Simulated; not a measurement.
MgO with Cd replacing Mg: which input changes reach the field gradients?

Cell: a supercell of MgO (rock salt type, Fm-3m) built from a measured structure from the Crystallography Open Database (COD) (the entry's cell lengths or inner coordinates differ somewhat from later room-temperature determinations), with all atoms left at the host's positions.

Space group Fm-3m (No. 225); a = 12.6510 Å.

| site | Wyckoff | site symmetry | x | y | z |
| --- | --- | --- | --- | --- | --- |
| Cd | 4a | m-3m | 0.0000 | 0.0000 | 0.0000 |
| Mg2 | 48h | m.m2 | 0.1667 | 0.1667 | 0.0000 |
| Mg5 | 32f | .3m | 0.3333 | 0.1667 | 0.1667 |
| Mg15 | 24e | 4m.m | 0.5000 | 0.5000 | 0.3333 |
| O28 | 32f | .3m | 0.1667 | 0.1667 | 0.1667 |
| O30 | 24e | 4m.m | 0.5000 | 0.5000 | 0.1667 |
| O32 | 48i | m.m2 | 0.5000 | 0.3333 | 0.3333 |
| O41 | 4b | m-3m | 0.5000 | 0.5000 | 0.5000 |

One atom of each set is listed; the run and its k-mesh use a cell of 54 atoms with edges of 8.95, 8.95, 8.95 Å.

Reference run. All values are calculated (DFT, PBE, plane waves and PAW, scalar-relativistic, 420 eV cutoff, Γ-centred 3×3×3 k-points, Fermi–Dirac smearing 0.01 eV), not measured.

It gives V_zz (10²¹ V/m²) O30 0.53 (η 0.00), among others. Each of these runs changes the input as listed (caps on SCF iterations aside):

A. hamiltonian.xc: pbe → lda
B. scf.convergence.dr2_threshold: not typed → 1e-09

Task: How does each run end, and how far do the gradients move?

Result: 

```csv
run,O30 V_zz (η),"largest change of a gradient tensor, all atoms",note
A,0.57 (0.00),0.04,converged
B,0.53 (0.00),0.00,converged
```

Run A moves them most, on O30 (V_zz from 0.53 to 0.57).

On the reference run: The defect repeats with the cell of 54 atoms, so it feels its images: sites between two images don't show the values beside a lone defect, and zeros or small values of η there can come from the images' arrangement. Without spin–orbit coupling (the program notes it for Cd) the gradients can shift by some per cent, and by up to a factor of two, as the program warns. The cell keeps the host's lattice, where the PBE pressure is 8 GPa. The neighbours have not yet relaxed around the defect (largest force 2.6 eV/Å), so a real crystal will differ.

Cost: 3 timed runs behind this (inputs of 54 atoms) needed 3.3 to 4.6 min of wall time each, on one thread of AMD EPYC 7571. Launch command: `dft run input.yaml --threads 1 --pin off --max-ram 3072MiB --backend cpu --events-out ev --progress --plain --runs-dir out`. The machines were shared with other jobs. The program was a development build.
